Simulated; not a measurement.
MoN (rock salt), relaxed with PBE (plane waves, PAW): a = b = c = 4.335 Å, α = β = γ = 90.00°.

- ΔH_f (eV/atom) = 0.00
- B₀ by P(V) fit (GPa) = 328

**Question.** The same phase is relaxed and computed with PBEsol in the same code. What are the cell and these values now?

**Answer.** a = 4.2921 Å, b = 4.2921 Å, c = 4.2921 Å, α = 90.00°, β = 90.00°, γ = 90.00°.

ΔH_f (eV/atom): -0.20
B₀ by P(V) fit (GPa): 359

Standing as an ambient phase not checked: MoN, rock salt. Began spin-polarised and lost the moments: MoN, rock salt with PBE; MoN, rock salt with PBEsol. Unstable at this level: MoN, rock salt with PBEsol. All cells were relaxed under the symmetry of their starts (and spin orders); stability against distortions was not tested throughout. Spin–orbit coupling is left out wherever it is not named.

Potentials: the earlier of the program's two PAW sets. The files were generated under PBE; for other functionals the program regenerates the frozen cores, and for LDA and PBEsol the local potential too.

The program is a plane-wave DFT code.

Formation energies count from the lowest solids of the elements computed at the same level, not from gases.
